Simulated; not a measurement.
MnSe in space group I-4m2 (No. 119; Mn on 2a, Se on 2c) at seven volumes, the unnamed program at the PBEsol level (PAW), shape and atoms relaxed at each. One row is withheld.

```
V (Å³/atom)  P (GPa)  gap on the k-mesh (eV)
-----------  -------  ----------------------
20.905          5.67                    0.70
21.594          3.55                    0.82
22.283          1.66                    0.94
22.972          0.00                    1.05
23.662         -1.45                    1.16
24.351             ?                       ?
25.040         -3.83                    1.34
```

**Question.** Fit the shown pressures and predict the withheld one.

**Answer.** P = (3/2)B₀(x^(7/2) − x^(5/2))[1 + (3/4)(B′ − 4)(x − 1)] with x = (V₀/V)^(2/3). Least squares on the six rows gives V₀ = 22.975 Å³/atom, B₀ = 51.5 GPa, B′ = 3.32. At V = 24.351, x = 0.9620 and P = -2.72 GPa. The run itself gave -2.72 GPa.

**Question.** Do the same for the gap.

**Answer.** A parabola in y = ln(V/V₀) gives E_g = 1.05 + (3.6)y + (-2)y² eV; at y = 0.0582 that is 1.25 eV. The run gave 1.25 eV.

The workflow started from an entry of the Crystallography Open Database (COD); the relaxed space group is not among those it files for this formula. COD files the formula under space group No. 186, 216, 225, and this cell is the zinc-blende form (No. 216), made slightly tetragonal by the antiferromagnetic order. Whether it is the stable phase at ambient conditions was not checked. Symmetry was held in the PBEsol relaxation, as lowered by the spin order; of distortions, only those at the zone centre were tested. Spin order of the final state: antiferromagnetic, chosen from 3 collinear starts compared on coarse meshes (ties went to the first, and starts can fall back to one state), not a proven ground state. No Hubbard U is applied. Spin–orbit coupling is left out wherever it is not named.

Potentials: the later of the program's two PAW sets.
